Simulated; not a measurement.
Data:

LiV2O5:
```xyz
16
Lattice="3.5665 0.0000 0.0000 0.0000 11.2189 0.0000 0.0000 0.0000 4.5436" Properties=species:S:1:pos:R:3 pbc="T T T"
Li     0.0000     5.6094     3.4958
Li     1.7832     0.0000     1.0478
V      1.7832     7.3150     1.7323
V      1.7832     3.9039     1.7323
V      0.0000     9.5133     2.8113
V      0.0000     1.7055     2.8113
O      1.7832     7.1348     0.1419
O      1.7832     4.0840     0.1419
O      0.0000     9.6934     4.4018
O      0.0000     1.5254     4.4018
O      0.0000     0.0000     2.1973
O      1.7832     5.6094     2.3463
O      1.7832     9.2383     2.1984
O      1.7832     1.9805     2.1984
O      0.0000     7.5900     2.3453
O      0.0000     3.6289     2.3453
```
The run started spin-polarised and ended ferromagnetic.

This is the r²SCAN+D4-relaxed structure. Tensor components refer to the Cartesian frame of this cell.

All from DFT-r²SCAN+D4 with PAW potentials, unless another level is named. Estimate the electron effective mass.

11, 20, 28 mₑ (principal values).

And the smallest direct gap on the standard path?

0.47 eV.

Give the valence-band maximum.

at S (k = 0.500, 0.500, 0.000).

Space group Pmmn. The first step of the workflow began from a Materials Project structure, measured or hypothetical; the Crystallography Open Database copy checked does not list it. COD files the formula under space group No. 62, 63, so this cell is another polymorph or a model. Its standing as an ambient phase is unchecked. Symmetry was held in the r²SCAN+D4 relaxation; whether a distortion lowers the energy is not shown. The final state is ferromagnetic, chosen from 3 collinear starts compared on coarse meshes (ties went to the first, and starts can fall back to one state), not a proven ground state. Other orbital occupations within this spin state were not tried. No Hubbard U is applied.

Potentials: the later of the program's two PAW sets.
